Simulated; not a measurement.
## MgPtS₃ and its competing phases

Level of theory: DFT PBE, scalar-relativistic, plane waves, PAW. All cells share a 420 eV cutoff and Γ-centred k meshes spaced about 0.3 Å⁻¹ or finer (0.25 for metals, 2π included). No spin polarisation.

The zero of energy is the elements' standard structures at the same level; no fitted shifts are applied.

Temperature and zero-point effects are left out. No dispersion correction is applied, so the spacing and binding between layers, chains or molecules are poorly described (PtS2 P-3m1). Spin–orbit coupling, which can matter for Pt, is left out. The reference form of S is held partly by dispersion forces, which this level lacks.

The competitors are the elements and 10 reference phases of this chemical system (from databases or known types, among them Mg2Pt, Mg3Pt, MgPt, MgPt3, MgPt7, MgS, MgS2, MgS3), relaxed at the same level; other known phases may be missing.

The candidate was reached from: Mg/Pt ordered on a cell of Cr2S3.

```
Mg Pt S
1.0
     3.11581    1.79891    6.14913
    -3.11581    1.79891    6.14913
     0.00000   -3.59782    6.14913
Mg Pt S
2 2 6
Direct
  0.50000 0.50000 0.50000
  0.00000 0.00000 0.00000
  0.32699 0.32699 0.32699
  0.67301 0.67301 0.67301
  0.58583 0.91261 0.28874
  0.28874 0.58583 0.91261
  0.91261 0.28874 0.58583
  0.41417 0.08739 0.71126
  0.71126 0.41417 0.08739
  0.08739 0.71126 0.41417
```

Task: Into what would it decompose?

Result: Its formation energy is -0.732 eV/atom. The lowest competing mixture at this composition is this:

```tsv
phase	space group	source	share of atoms	ΔE_f (eV/atom)
MgS	Fm-3m (No. 225)	textbook type	0.4000	-1.444
PtS2	P-3m1 (No. 164)	Materials Project	0.6000	-0.374
```

The mixture lies at -0.802 eV/atom, and the candidate lies 70 meV/atom above it. It is metastable at best. Phonons aren't part of this comparison.
